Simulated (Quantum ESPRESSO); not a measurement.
pw.x input (Quantum ESPRESSO 7.5; PBE, PseudoDojo stringent norm-conserving files, scalar-relativistic):

```
&CONTROL
  calculation = 'scf'
  pseudo_dir = './pseudo'
  outdir = './out'
  tprnfor = .true.
  tstress = .true.
/
&SYSTEM
  ibrav = 0
  nat = 6
  ntyp = 1
  ecutwfc = 104.0
  ecutrho = 416.0
  occupations = 'smearing'
  smearing = 'fd'
  degauss = 0.002
  nbnd = 86
/
&ELECTRONS
  conv_thr = 6e-10
/
ATOMIC_SPECIES
Se 78.9710 Se.upf
CELL_PARAMETERS angstrom
  5.335340819172   3.080360458168   1.521872679000
 -5.335340819172   3.080360458168   1.521872679000
  0.000000000000  -6.160720916335   1.521872679000
ATOMIC_POSITIONS crystal
Se   0.831506615600   0.695847896500   0.091190743100
Se   0.168493384400   0.304152103500   0.908809256900
Se   0.091190743100   0.831506615600   0.695847896500
Se   0.908809256900   0.168493384400   0.304152103500
Se   0.695847896500   0.091190743100   0.831506615600
Se   0.304152103500   0.908809256900   0.168493384400
K_POINTS automatic
6 6 6 0 0 0
```

End of the output:

```

[...]
     the Fermi energy is     9.5845 ev
!    total energy              =   -4059.12409832 Ry
     estimated scf accuracy    <          1.3E-10 Ry
     smearing contrib. (-TS)   =      -0.00000000 Ry
     internal energy E=F+TS    =   -4059.12409832 Ry
     The total energy is F=E-TS. E is the sum of the following terms:
     one-electron contribution =   -3714.89814153 Ry
     hartree contribution      =    1706.05372788 Ry
     xc contribution           =    -345.91695648 Ry
     ewald contribution        =   -1704.36272819 Ry
     convergence has been achieved in   8 iterations
     Forces acting on atoms (cartesian axes, Ry/au):
     atom    1 type  1   force =    -0.00048958    0.00136701   -0.00261404
     atom    2 type  1   force =     0.00048958   -0.00136701    0.00261404
     atom    3 type  1   force =    -0.00093908   -0.00110750   -0.00261404
     atom    4 type  1   force =     0.00093908    0.00110750    0.00261404
     atom    5 type  1   force =     0.00142866   -0.00025952   -0.00261404
     atom    6 type  1   force =    -0.00142866    0.00025952    0.00261404
     Total force =     0.007325     Total SCF correction =     0.000170
     Computing stress (Cartesian axis) and pressure
          total   stress  (Ry/bohr**3)                   (kbar)     P=       32.43
   0.00022890   0.00000000   0.00000000           33.67        0.00        0.00
  -0.00000000   0.00022890  -0.00000000           -0.00       33.67       -0.00
   0.00000000  -0.00000000   0.00020351            0.00       -0.00       29.94
```
In a gapped system the printed Fermi energy is only some level inside the gap.

Spin-orbit coupling is not included.

Geometry relaxed with PBEsol.
